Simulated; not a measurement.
With the unnamed program at the PBE level (PAW), BN in the trigonal phase (R3m; B on 3a, N on 3a) relaxes to a = 2.512 Å, c = 12.662 Å. B has 3 nearest neighbours from 1.45 Å (trigonal planar); N has 3 nearest neighbours from 1.45 Å (trigonal planar). Its formation energy from the elements is -1.24 eV/atom, with no fitted shifts.

It is gapped at this level: 4.37 eV (indirect). The electron mass is 0.38, 0.89, 0.89 mₑ (principal values).

The workflow started from a Materials Project entry (that database holds measured and hypothetical structures alike); the Crystallography Open Database copy checked does not list it. It is not the phase usual at ambient conditions (space group No. 186, 194, 216). The cell was relaxed with PBE under the symmetry of its start; its stability against distortions is not shown here. A crystal of weakly bound layers computed without a dispersion correction: the cell and the soft elastic constants depend strongly on that. The references are the lowest solids computed at this level, not always the standard phases (solids in place of the gases).

Potentials: the later of the program's two PAW sets.
